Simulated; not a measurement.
**Stress against strain in SrTiO$_{3}$**

```xyz
5
Lattice="3.9050 0.0000 0.0000 0.0000 3.9050 0.0000 0.0000 0.0000 3.9050" Properties=species:S:1:pos:R:3 pbc="T T T"
Sr    0.0000    0.0000    0.0000
Ti    1.9525    1.9525    1.9525
O     0.0000    1.9525    1.9525
O     1.9525    0.0000    1.9525
O     1.9525    1.9525    0.0000
```

Atom numbers follow the list: Sr1, Ti2, O3, O4, O5.

Conventional cell: a = 3.905 Å, b = 3.905 Å, c = 3.905 Å, α = 90.00°, β = 90.00°, γ = 90.00°. Sr (atom 1) is surrounded by 12 O at 2.76 Å. Ti (atom 2) has 6 O at 1.95 Å as nearest neighbours. O (atom 3) is surrounded by 2 Ti at 1.95 Å.

The cell is COD entry 7212245, as deposited and not checked against the literature; nothing was relaxed.

Method: DFT, PBEsol, all-electron LAPW, scalar-relativistic.

Settings: a Γ-centred 7×7×7 k mesh, Fermi–Dirac smearing of 0.05 eV, basis error target 1 meV/atom, no spin polarisation.

The strain is applied along the Cartesian axes of the cell as listed (the other components stay zero). Fractional coordinates are held (clamped ions).

σ is the change of stress from the unstrained cell, whose pressure is -1.96 GPa (positive in compression); in σ tension is positive, so slopes are stress–strain coefficients at that pressure.

Only quantities that a quadratic follows smoothly over the whole series are listed; rougher ones are left out.

```
εxx = εyy  σzz (GPa)  σxx (GPa)
  -0.0300      -6.66     -15.66
  -0.0200      -4.28      -9.80
  -0.0100      -2.06      -4.60
   0.0000       0.00       0.00
   0.0100       1.91       4.06
   0.0300       5.29      10.80
```

Question: Fit the series and read off the stiffness at zero strain.

Answer: Least-squares fits y = p0 + p1 x + p2 x² to the rows give σzz (GPa): p1 = 199, p2 = -760; σxx (GPa): p1 = 440, p2 = -2700. So 2 C12 = 199 GPa and C11 + C12 = 440 GPa.

Question: One run, at εxx = εyy = 0.0200, is withheld. Predict its row.

Answer: The fits give 3.68, 7.72; the run gave 3.67, 7.65.

Timing: 7 timed runs behind this (inputs of 5 atoms) took 17 to 50 s of wall time each (median 47 s), on 2 threads of Arm Neoverse V1 or Intel Xeon 6975P-C (Granite Rapids). Launch command: `dft run input.yaml --threads 2 --pin off --max-ram 8192MiB --backend cpu --events-out ev --progress --plain --runs-dir out`. The hosts were shared, and the program was a development build.
